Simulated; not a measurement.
The relaxed structure here is a generated cell of HfN: the first start was made by placing the elements on the sites of a structure type, and the end was not matched to a known phase here, so it may be hypothetical. Known forms of HfN include space group No. 225.

One stationary structure of HfN. Space group I4₁/amd (No. 141), AFLOW prototype AB_tI8_141_a_b ("40", as in NbP). Level of theory: PBE (plane waves to 420 eV, PAW, scalar-relativistic).

```xyz
4
Lattice="-1.5395 1.5395 6.1917 1.5395 -1.5395 6.1917 1.5395 1.5395 -6.1917" Properties=species:S:1:pos:R:3 pbc="T T T"
Hf     0.0000     1.5395     3.0959
Hf     0.0000     0.0000     0.0000
N      0.0000     0.0000     6.1917
N      1.5395     0.0000     3.0959
```

For HfN, the volume per atom comes out as 14.67 Å³ and the band gap is no gap (metallic). The density of states at the Fermi level is about 0.43 states/eV/atom (0.05 eV Fermi–Dirac broadening, 21×21×21 k-mesh) and the shortest distances is Hf–N 2.18 Å; Hf–Hf 3.08 Å; N–N 3.08 Å. The k-mesh is 21×21×21.

Band energies at high-symmetry points (eV from the Fermi level; labels of this space group; no spin-orbit coupling), from −5 eV up to 3.2 eV:

```json
[
 {"point": "Γ", "energies": "-4.84 -2.64 -1.98 -1.67 -1.67 -1.64 -1.64 -1.50 -1.23"},
 {"point": "X", "energies": "-3.15 -3.15 -3.06 -3.06 -2.28 -2.28 -0.67 -0.67 0.51 0.51"},
 {"point": "P", "energies": "-3.20 -3.20 -2.97 -2.97 -2.39 -2.39 -0.26 -0.26 0.05 0.05"},
 {"point": "N", "energies": "-4.91 -4.77 -3.76 -0.22 1.98"},
 {"point": "M", "energies": "-4.22 -4.22 -1.76 -1.76 -1.52 -1.52 -1.52 -1.52 1.25 1.25 2.34 2.34"},
 {"point": "S", "energies": "-4.89 -4.75 -3.85 -0.18 2.26"},
 {"point": "S0", "energies": "-4.89 -4.75 -3.85 -0.18 2.26"},
 {"point": "R", "energies": "-3.27 -3.27 -3.06 -3.06 -2.37 -2.37 -0.57 -0.57 0.55 0.55"}
]
```

No spin polarisation in the result.

The run could not lose the symmetry of its start: the end is stationary, and may be a saddle point rather than a minimum.

All atoms sit on sites fixed by symmetry, so only the cell could relax.
